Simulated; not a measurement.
CCl4 on a (100) slab of Al (Fm-3m (No. 225)), 4 planes, outer planes Al (top) and Al (bottom), 1 a cell of 31.7 Å², relaxed and still whole (its atoms last):

```xyz
21
Lattice="5.6324 0.0000 0.0000 0.0000 5.6324 0.0000 0.0000 0.0000 26.8635" Properties=species:S:1:pos:R:3 pbc="T T T"
Al    1.4081    1.4081    8.0000
Al    1.4081    4.2243    8.0000
Al    4.2243    1.4081    8.0000
Al    4.2243    4.2243    8.0000
Al    2.8162    2.8162    9.9914
Al    2.8162    0.0000    9.9914
Al    0.0000    2.8162    9.9914
Al    0.0000    0.0000    9.9914
Al    4.2260    4.2358   11.9201
Al    4.2279    1.4114   11.9239
Al    1.4102    4.2335   11.9162
Al    1.4082    1.4100   11.9181
Al    0.0099    0.0011   13.9910
Al    0.0028    2.8186   13.9651
Al    2.8229    0.0091   13.9812
Al    2.8052    2.8339   13.9733
Cl   -1.3259    4.3144   18.1668
C    -1.6566    2.5837   18.3438
Cl   -0.7792    1.6997   17.0181
Cl   -1.0873    2.0042   19.9233
Cl   -3.3905    2.2710   18.1602
```

The calculation used an electronic-structure code, DFT PBE+D3(BJ), scalar-relativistic, plane waves, PAW. Plane waves to 420 eV, a k mesh through Γ of 4×4×1 on the computed 21-atom cell and Gaussian smearing (0.10 eV); no spin polarisation. The cell repeats along c with a dipole correction in the vacuum.

It binds with 0.42 eV a molecule against the clean slab and the free molecule (no zero-point or thermal terms); its shortest contact is Cl–Al 3.34 Å. Take first-order desorption with no barrier to adsorption, no reaction on the face and an assumed prefactor of 10^13 s⁻¹.

**Question.** How long does a molecule stay at 300 K?

**Answer.** τ = ν⁻¹·exp(E/k_BT) with k_BT = 0.0259 eV: E/k_BT = 16.2, so τ ≈ 1×10^-6 s. At about one hit a site a second (10⁻⁶ mbar) the coverage is near τ × 1 s⁻¹, so a layer needs roughly 9×10^-1 mbar.

**Question.** Where does its peak lie in a desorption experiment heated at 5 K/s?

**Answer.** The peak obeys E/(k_B·T_p²) = (ν/β)·exp(−E/k_BT_p). Solving gives T_p ≈ 162 K (E/k_BT_p = 30.0). An error of 0.1 eV in E moves it by about 39 K, and larger molecules have larger prefactors, which lowers it.

**Question.** Is this physisorption or chemisorption?

**Answer.** The contact of 3.34 Å is 1.50 times the sum of covalent radii, and deformation and lateral interaction add up to -0.13 eV; under 0.01 e cross the plane between them. This is physisorption.

Spin polarisation was left out, and a magnetic state may lie lower.

Wall time of the runs, where recorded: PBE+D3(BJ) cell relaxation, 2.6 s on 2 threads; PBE+D3(BJ) single point (3 runs, 5 to 21 atoms), 6.7 to 22 s each on 2 threads; PBE+D3(BJ) relaxation (5 runs, 5 to 21 atoms), 9.5 s to 7.7 min each on 2 to 4 threads. They ran on Arm Neoverse V2 or Intel Xeon 6975P-C (Granite Rapids). Launch command of the longest: `dft run input.yaml --threads 2 --pin off --max-ram 6144MiB --backend cpu --events-out ev --progress --plain --runs-dir out`. This isn't a like-for-like benchmark. The hosts were shared, and the program was a development build.
